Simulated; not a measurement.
Input:

Input:
```yaml
crystal:
  lattice:
    - [3.8213300586, 0.0, 0.0]
    - [0.0, 7.6249025605, 0.0]
    - [-0.0000025403, 0.0, 7.453068692]
  atoms:
    - { symbol: W, position: [0.9540188765, 0.7219497472, 0.7500564748] }
    - { symbol: W, position: [0.0459811235, 0.2780502528, 0.2499435252] }
    - { symbol: W, position: [0.0459811235, 0.2219497472, 0.7499435252] }
    - { symbol: W, position: [0.9540188765, 0.7780502528, 0.2500564748] }
    - { symbol: O, position: [0.9962639184, 0.0105207493, 0.2503980684] }
    - { symbol: O, position: [0.0037360816, 0.9894792507, 0.7496019316] }
    - { symbol: O, position: [0.0037360816, 0.5105207493, 0.2496019316] }
    - { symbol: O, position: [0.9962639184, 0.4894792507, 0.7503980684] }
    - { symbol: O, position: [0.0016227882, 0.2503820956, 0.5000059124] }
    - { symbol: O, position: [0.9983772118, 0.7496179044, 0.4999940876] }
    - { symbol: O, position: [0.9983772118, 0.7503820956, 0.9999940876] }
    - { symbol: O, position: [0.0016227882, 0.2496179044, 0.0000059124] }
    - { symbol: O, position: [0.5106690584, 0.2611366386, 0.2499938734] }
    - { symbol: O, position: [0.4893309416, 0.7388633614, 0.7500061266] }
    - { symbol: O, position: [0.4893309416, 0.7611366386, 0.2500061266] }
    - { symbol: O, position: [0.5106690584, 0.2388633614, 0.7499938734] }
kpoints:
  mp_grid: { grid: [7, 4, 4] }
hamiltonian:
  xc: lda
  pseudopotentials: { kind: paw }
scf:
  occupations: { method: fixed }
phonons:
  method: dfpt
  response_accuracy: low
  eigenvectors: true
  rigid_motions: translations
  dielectric: true
```

Output (shortened):

```
Pseudopotential: W, paw, valence charge 14
Pseudopotential: O, paw, valence charge 6
Functional definition: SPW92
Crystal: 16 atoms, lattice volume = 217.162 Å³
Basis set: ecut = 420 eV, 4229 PW (Γ), exchange–correlation on 54×108×100 points (8 copies of the dense FFT grid, shifted against one another)
Bands: 80, of which v1, the nominal top of the filled ones, is band 64 counted from 1 (63 counted from 0)
Symmetry: 4 space group operations
k-points: 58 of 112 (irreducible under 1 space group operation, time reversal used)
SCF 1 converged in 11 iterations: F = -47186.966084 eV  dr2 = 7.81e-11
── the response to a field inside a basis, on 12×6×6 k-points: an SCF that follows is theirs, and a resumed run solves both again ──
Crystal: 16 atoms, lattice volume = 217.162 Å³
Bands: 65, of which v1, the nominal top of the filled ones, is band 64 counted from 1 (63 counted from 0)
k-points: 108 of 432
SCF 1 converged in 5 iterations: F = -47186.737027 eV  dr2 = 3.80e-8
WARN: field response: ε∞ stands inside a basis, on 12×6×6 points …
phonon interpolation: 64 periodic images of 60 blocks of the force constants (a block to an ordered pair of atoms and a translation) lie up to 6.21e-3 Å …
SCF converged after 11 iterations
Free energy (F): -47186.966084 eV
Harris-Foulkes:  -47186.966084 eV  (|F-HF|=1.46e-11)
Internal energy: -47186.966084 eV  (E = F + TS)
E sigma→0 (E₀):  -47186.966084 eV
Fermi energy:    5.913697 eV
--- Per-component energies (eV) ---
  E_band       = -1412.971720
  E_kinetic    = 3875.620960
  E_local      = -10848.451528  (includes V_loc(G=0)·N_el)
  E_nonlocal   = 613.643141
  E_hartree    = 3979.774121
  E_xc         = -1916.004812
  E_vxc        = -2055.564922  (∫ρ·V_xc dr)
  E_paw        = -35001.395751  (= ΣΔE_a)
  E_vpaw       = -957.797724  (= ΣTr[D̂ρ^β])
  E_aug_tail   = 0.030415  (compensation charges beyond the density's cutoff)
  E_ewald      = -7892.478301
  E_core_change = 2.295670  (= ΣΔE_core)
  E_smearing   =  0.000000  (= −TS)
  E_closure    = 0.000000  (closes the sum)
  Σ components = -47186.966084   (vs F -47186.966084, Δ=0.00e0)
--- Band table (eV; the first three rows and the last of 58) ---
  k-point 0: bands = ["-68.5428", "-68.5426", "-68.5424", "-68.5423", "-32.9366", "-32.9334", "-32.8985", "-32.8944", "-32.8827", "-32.8827", "-32.8560", "-32.8522", "-32.8376", "-32.8365", "-32.8126", "-32.8091", "-12.3104", "-11.9875", "-11.9242", …
  k-point 1: bands = ["-68.5427", "-68.5425", "-68.5425", "-68.5423", "-32.9364", "-32.9340", "-32.8874", "-32.8828", "-32.8820", "-32.8816", "-32.8556", "-32.8526", "-32.8382", "-32.8365", "-32.8245", "-32.8216", "-12.2167", "-11.9528", "-11.8697", …
  k-point 2: bands = ["-68.5426", "-68.5426", "-68.5424", "-68.5424", "-32.9353", "-32.9353", "-32.8830", "-32.8830", "-32.8564", "-32.8564", "-32.8557", "-32.8557", "-32.8501", "-32.8501", "-32.8362", "-32.8362", "-12.0510", "-12.0510", "-11.6928", …
  k-point 57: bands = ["-68.5425", "-68.5423", "-68.5422", "-68.5421", "-32.9438", "-32.9429", "-32.9326", "-32.9300", "-32.8975", "-32.8969", "-32.8824", "-32.8783", "-32.8601", "-32.8595", "-32.8210", "-32.8186", "-11.7932", "-11.5449", "-11.4564", …
--- Phonons (Γ-DFPT): 12 representative perturbations + reference, on 58 of 112 k-points (Σ response iterations 46) ---
  ASR residual: 4.486e-4 → 0.000e0 eV/Å²; symmetrization residual: 1.509e-4 eV/Å²
  ASR residual per site (eV/Å²): 2.84e-4 2.84e-4 2.84e-4 2.84e-4 4.49e-4 4.49e-4 4.49e-4 4.49e-4 4.14e-4 4.14e-4 4.14e-4 4.14e-4 1.43e-4 1.43e-4 1.43e-4 1.43e-4
  Γ frequencies (cm⁻¹): -44.98 0.00 0.00 0.00 16.97 21.17 64.55 66.98 77.46 100.66 177.97 213.55 224.49 234.55 238.86 248.76 256.55 258.10 262.44 268.97 277.62 278.55 279.77 281.68 286.62 316.02 318.48 319.48 321.87 327.55 330.65 352.49 368.13 377.50 418.14 …
  ε∞ (high-frequency dielectric tensor):
        5.688833     0.000000     0.000601
        0.000000     5.695902     0.000000
        0.000601     0.000000     7.194738
  ε⁰ (static dielectric tensor): not given — an optical mode at Γ is not stable, and the ionic part, a sum over the modes at Γ, is formed only where all of …
  softest optical mode at Γ: -44.98 cm⁻¹; the repairs (sum rule, projections) moved no ω² at Γ by more than (11.46 cm⁻¹)²
  Born effective charges Z* (e; rows j = field, columns β = displacement):
    site 0:
         8.59862   -0.19454    0.00142
        -0.59643    8.60919   -0.00853
         0.00155    0.01394   11.31829
    site 1:
         8.59862   -0.19454    0.00142
        -0.59643    8.60919   -0.00853
         0.00155    0.01394   11.31829
    site 2:
         8.59862    0.19454    0.00142
         0.59643    8.60919    0.00853
         0.00155   -0.01394   11.31829
    site 3:
         8.59862    0.19454    0.00142
         0.59643    8.60919    0.00853
         0.00155   -0.01394   11.31829
    site 4:
        -1.12464   -0.30865   -0.00057
        -0.58103   -6.27992   -0.00114
        -0.00076    0.00049   -1.44690
    site 5:
        -1.12464   -0.30865   -0.00057
        -0.58103   -6.27992   -0.00114
        -0.00076    0.00049   -1.44690
    site 6:
        -1.12464    0.30865   -0.00057
         0.58103   -6.27992    0.00114
        -0.00076   -0.00049   -1.44690
    site 7:
        -1.12464    0.30865   -0.00057
         0.58103   -6.27992    0.00114
        -0.00076   -0.00049   -1.44690
    site 8:
        -1.16492    0.00004   -0.00058
        -0.00044   -1.24078    0.34304
         0.00090    0.95868   -8.43358
    site 9:
        -1.16492    0.00004   -0.00058
        -0.00044   -1.24078    0.34304
         0.00090    0.95868   -8.43358
    site 10:
        -1.16492   -0.00004   -0.00058
         0.00044   -1.24078   -0.34304
         0.00090   -0.95868   -8.43358
    site 11:
        -1.16492   -0.00004   -0.00058
         0.00044   -1.24078   -0.34304
         0.00090   -0.95868   -8.43358
    site 12:
        -6.30906    0.18495   -0.00027
         0.47542   -1.08850    0.00098
        -0.00170   -0.00122   -1.43780
    site 13:
        -6.30906    0.18495   -0.00027
         0.47542   -1.08850    0.00098
        -0.00170   -0.00122   -1.43780
    site 14:
        -6.30906   -0.18495   -0.00027
        -0.47542   -1.08850   -0.00098
        -0.00170    0.00122   -1.43780
    site 15:
        -6.30906   -0.18495   -0.00027
        -0.47542   -1.08850   -0.00098
        -0.00170    0.00122   -1.43780
  Z* charge neutrality: 6.925e-3 e pre-enforcement
  solved inside a basis spanned on kpoints, on 12×6×6 k-points, taken by the longest dipole's decay: ε∞ is read to err by 3.5e-2, Z* by 8.7e-2 e (field_mesh …
  optical modes at Γ without the LO–TO term, one row a degenerate level:
      ω (cm⁻¹)  modes    IR ((D/Å)²/amu)
        -44.98      1             0.0000
         16.97      1             0.0000
         21.17      1           266.1132
         64.55      1             0.0000
         66.98      1             0.0000
         77.46      1             0.0000
        100.66      1             0.0601
        177.97      1             0.0000
        213.55      1             0.0000
        224.49      1             0.4807
        234.55      1             0.0000
        238.86      1             0.0133
        248.76      1             2.7279
        256.55      1             0.0000
        258.10      1             0.0026
        262.44      1             0.3313
        268.97      1             0.0000
        277.62      1             0.0000
        278.55      1             0.0000
        279.77      1            70.2153
        281.68      1             0.0000
        286.62      1            77.3893
        316.02      1             0.0000
        318.48      1             0.1583
        319.48      1             3.6436
        321.87      1             0.0105
        327.55      1             0.0000
        330.65      1             0.0003
        352.49      1             0.7662
        368.13      1             0.0000
        377.50      1             0.0006
        418.14      1             0.0000
        440.36      1             0.0000
        597.41      1             0.0000
        619.54      1           237.5855
        690.96      1            85.1750
        693.49      1             0.0000
        720.78      1             0.0000
        731.65      1           203.4549
        751.92      1           122.2466
        752.93      1             0.0000
        765.99      1             0.0000
       1006.76      1             0.4117
       1022.37      1             0.1748
       1056.27      1             0.0000
  optical modes at Γ + LO–TO along q̂ = [1.0000, 0.0000, 0.0000]:
      ω (cm⁻¹)  modes    IR ((D/Å)²/amu)
        -44.98      1             0.0000
         16.97      1             0.0000
         21.17      1           266.1132
         64.55      1             0.0000
         66.98      1             0.0000
         77.46      1             0.0000
        100.66      1             0.0601
        177.97      1             0.0000
        213.55      1             0.0000
        224.80      1             0.0151
        234.55      1             0.0000
        238.86      1             0.0133
        248.76      1             2.7279
        256.55      1             0.0000
        258.10      1             0.0024
        262.54      1             0.0025
        268.97      1             0.0000
        277.62      1             0.0000
        278.55      1             0.0000
        279.77      1            70.2153
        281.68      1             0.0000
        316.02      1             0.0000
        318.48      1             0.1577
        319.48      1             3.6436
        321.87      1             0.0105
        327.55      1             0.0000
        330.65      1             0.0003
        351.16      1             0.3633
        368.13      1             0.0000
        377.50      1             0.0006
        392.31      1            19.2924
        418.14      1             0.0000
        440.36      1             0.0000
        597.41      1             0.0000
        619.54      1           237.5854
        690.96      1            85.1750
        693.49      1             0.0000
        720.78      1             0.0000
        751.92      1           122.2466
        752.93      1             0.0000
        765.99      1             0.0000
        974.90      1           257.1177
       1006.76      1             0.4117
       1023.22      1             5.8072
       1056.27      1             0.0000
  optical modes at Γ + LO–TO along q̂ = [0.0000, 1.0000, 0.0000]:
      ω (cm⁻¹)  modes    IR ((D/Å)²/amu)
        -44.98      1             0.0000
         16.97      1             0.0000
         21.17      1           266.1132
         64.55      1             0.0000
         66.98      1             0.0000
         77.46      1             0.0000
        100.80      1             0.0046
        177.97      1             0.0000
        213.55      1             0.0000
        224.49      1             0.4807
        234.55      1             0.0000
        238.86      1             0.0002
        249.75      1             0.0292
        256.55      1             0.0000
        258.10      1             0.0026
        262.44      1             0.3313
        268.97      1             0.0000
        277.62      1             0.0000
        278.55      1             0.0000
        281.68      1             0.0000
        286.62      1            77.3893
        316.02      1             0.0000
        316.85      1             0.2328
        318.48      1             0.1583
        321.86      1             0.0002
        327.55      1             0.0000
        330.65      1             0.0000
        352.49      1             0.7662
        368.13      1             0.0000
        377.49      1             0.0223
        383.79      1            18.2656
        418.14      1             0.0000
        440.36      1             0.0000
        597.41      1             0.0000
        619.54      1           237.5855
        693.49      1             0.0000
        714.17      1             2.7936
        720.78      1             0.0000
        731.65      1           203.4549
        752.93      1             0.0000
        765.99      1             0.0000
        974.56      1           238.3065
       1009.60      1            24.8498
       1022.37      1             0.1748
       1056.27      1             0.0000
  optical modes at Γ + LO–TO along q̂ = [0.0000, 0.0000, 1.0000]:
      ω (cm⁻¹)  modes    IR ((D/Å)²/amu)
        -44.98      1             0.0000
         16.97      1             0.0000
         64.55      1             0.0000
         66.98      1             0.0000
         77.46      1             0.0000
        100.66      1             0.0601
        177.97      1             0.0000
        213.55      1             0.0000
        224.49      1             0.4790
        234.55      1             0.0000
        238.86      1             0.0133
        248.76      1             2.7279
        256.55      1             0.0000
        258.09      1             0.0004
        262.44      1             0.3312
        268.97      1             0.0000
        277.62      1             0.0000
        278.55      1             0.0000
        279.77      1            70.2153
        281.68      1             0.0000
        286.62      1            77.3893
        316.02      1             0.0000
        318.24      1             0.0748
        319.48      1             3.6436
        321.87      1             0.0105
        327.55      1             0.0000
        330.65      1             0.0003
        352.49      1             0.7665
        368.13      1             0.0000
        377.50      1             0.0006
        390.01      1            33.4199
        418.14      1             0.0000
        440.36      1             0.0000
        597.41      1             0.0000
        690.96      1            85.1750
        693.49      1             0.0000
        720.78      1             0.0000
        731.65      1           203.4549
        751.92      1           122.2466
        752.93      1             0.0000
        765.99      1             0.0000
        959.23      1           470.3659
       1006.76      1             0.4117
       1022.37      1             0.1748
       1056.27      1             0.0000
```

Cost: very roughly 40 core-minutes on shared cores.

Space group Pbcm. The first step of the workflow began from a Materials Project structure, measured or hypothetical; the Crystallography Open Database copy checked does not list it. COD files the formula under space group No. 2, 14, 62, 129, 130, 191, so this cell is another polymorph or a model. Whether it is the stable phase at ambient conditions was not checked. Symmetry was held in the LDA relaxation; of distortions, only those at the zone centre were tested, and some modes there are weakly imaginary. No spin polarisation was allowed. No Hubbard U is applied. Point labels and valley counts follow the cell and symmetry of the run, lower than the named group. Spin–orbit coupling is left out wherever it is not named.

Potentials: the later of the program's two PAW sets.

The program is a plane-wave DFT code.
